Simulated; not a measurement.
Be₄H:
```xyz
5
Lattice="2.1820 0.0000 0.0000 -1.0910 1.8896 0.0000 0.0000 0.0000 8.3857" Properties=species:S:1:pos:R:3 pbc="T T T"
Be     0.0000     1.2598     5.6411
Be     1.0910     0.6299     7.4856
Be     0.0000     1.2598     0.9001
Be     1.0910     0.6299     2.7446
H      0.0000     0.0000     4.1928
```

Relaxed with LDA. Special points in fractions of this cell's reciprocal vectors: Γ (0.000, 0.000, 0.000); M (0.500, 0.000, 0.000); K (0.333, 0.333, 0.000); A (0.000, 0.000, 0.500); L (0.500, 0.000, 0.500); H (0.333, 0.333, 0.500).

### Question
List the band energies nearest the Fermi level at these points for LDA in a plane-wave PAW code.

### Answer
In eV from the Fermi level; about four levels below and three above (degenerate sets whole), none deeper than 8.9 eV; points with the same levels are listed once.

```tsv
k	below	above
Γ	-6.33 -3.22	4.61 4.96 14.93
M	-3.98 -3.65 -2.68 -0.13	1.71 3.35 3.71
K	-0.61 -0.61 -0.17 -0.14 -0.14	4.79 5.55 6.00 6.00
A	-8.51 -7.52 -1.91	1.57 10.02 10.05
L	-4.47 -2.99 -2.90 -0.12	1.93 2.83 2.93
H	-0.60 -0.60 -0.16 -0.16	1.91 1.96 6.02 6.02
```

Space group P-3m1. The start of the workflow was typed in or built on a structure type; neither database checked (COD, Materials Project) lists it. Its standing as an ambient phase is unchecked. Symmetry was held in the LDA relaxation. At this level the phase is dynamically unstable (imaginary phonons). Its formation energy is positive at this level.

Potentials: the earlier of the program's two PAW sets. The files were generated under PBE; for other functionals the program regenerates the frozen cores, and for LDA and PBEsol the local potential too.
